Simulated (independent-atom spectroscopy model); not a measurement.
Calculated for a thin film: kinematic factor at the mean atomic weight, Rutherford cross section in the laboratory frame with L'Ecuyer screening, area = atoms × cross section. Energy loss, isotope splitting and nuclear resonances are left out, resolution is ideal, and atoms about as light as the ion give no peak. Conditions: 1 MeV ⁴He ions, scattering angle 150°.

Problem. Which composition gives this spectrum?

```tsv
energy (keV)	relative intensity
878	40.0
913	74.2
926	100.0
```

In this model the signal per atom, relative to the largest, is 0.400 for the peak at 878, 0.742 for the peak at 913, 1.00 for the peak at 926.

A. Ho₂In₂Pt
B. HoInPt
C. Ho₅In₄Pt₂
D. HoInPt₄

Solution. B. Assignments: 878 In, 913 Ho, 926 Pt. Intensity over signal per atom gives In 40.0/0.400 ≈ 100, Ho 74.2/0.742 ≈ 100, Pt 100.0/1.00 ≈ 100, in the ratio 1 : 1 : 1.
